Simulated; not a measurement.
LuBi (rock salt, Fm-3m) at seven volumes, the unnamed program at the r²SCAN level (PAW), scaled uniformly. One row is withheld.

| V (Å³/atom) | P (GPa) |
|---|---|
| 27.122 | ? |
| 28.016 | 4.22 |
| 28.911 | 1.95 |
| 29.805 | 0.00 |
| 30.699 | -1.68 |
| 31.593 | -3.12 |
| 32.487 | -4.36 |

Problem. Fit the shown pressures and predict the withheld one.

Solution. P = (3/2)B₀(x^(7/2) − x^(5/2))[1 + (3/4)(B′ − 4)(x − 1)] with x = (V₀/V)^(2/3). Least squares on the six rows gives V₀ = 29.804 Å³/atom, B₀ = 60.2 GPa, B′ = 4.04. At V = 27.122, x = 1.0649 and P = 6.87 GPa. The run itself gave 6.89 GPa.

The workflow started from a Materials Project entry (that database holds measured and hypothetical structures alike); the Crystallography Open Database copy checked does not list it. Whether it is the stable phase at ambient conditions was not checked. The cell was relaxed with r²SCAN under the symmetry of its start; of distortions, only those at the zone centre were tested. Scalar-relativistic: spin–orbit coupling is off unless named, which matters more the heavier the elements.

Potentials: the later of the program's two PAW sets.
